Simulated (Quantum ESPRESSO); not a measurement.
Field gradients of SrAlSiH from a PBE PAW density (pw.x of a modified build of Quantum ESPRESSO, JTH datasets) with the all-electron reconstruction of Petrilli and co-workers, 30 Ha, k-mesh 6×6×5 through Γ:

```
CELL_PARAMETERS angstrom
      4.22939     0.00000     0.00000
     -2.11469     3.66276     0.00000
      0.00000     0.00000     4.96478
ATOMIC_POSITIONS crystal
  Sr 0.00000 0.00000 0.00018
  Al 0.66667 0.33333 0.46043
  Si 0.33333 0.66667 0.55474
  H  0.66667 0.33333 0.10765
```
The cell comes from the Materials Project (a computed structure). It is SrAlSiH in P3m1; whether this form has been observed was not checked. Stability against distortions was not tested.

Vzz is the sum of three terms, each taken along its main axis: the smooth valence density, the ions (nucleus and frozen core) with the augmentation charges of all other spheres, and the all-electron minus smooth density in the atom's own sphere. The split hangs on the datasets.  Cores are frozen. Against all-electron runs on small test molecules, this scheme's |Vzz| missed by −7 % on Al, −6 % on Si, −3 to +1 % on H. Sr had no test against all-electron runs.

| site | smooth valence density | ions and other spheres | own sphere | Vzz (a.u.) |
|---|---|---|---|---|
| Sr (atom 1) | 0.026 | -0.022 | ___ | ___ |
| Al (atom 2) | -0.016 | 0.030 | ___ | ___ |
| Si (atom 3) | 0.005 | -0.004 | ___ | ___ |
| H (atom 4) | 0.080 | -0.038 | ___ | ___ |

Question: Complete the blanks.

Answer: 
- Sr (atom 1), own sphere: 0.261
- Sr (atom 1), Vzz (a.u.): 0.265
- Al (atom 2), own sphere: 0.174
- Al (atom 2), Vzz (a.u.): 0.189
- Si (atom 3), own sphere: -0.097
- Si (atom 3), Vzz (a.u.): -0.097
- H (atom 4), own sphere: 0.000
- H (atom 4), Vzz (a.u.): 0.042
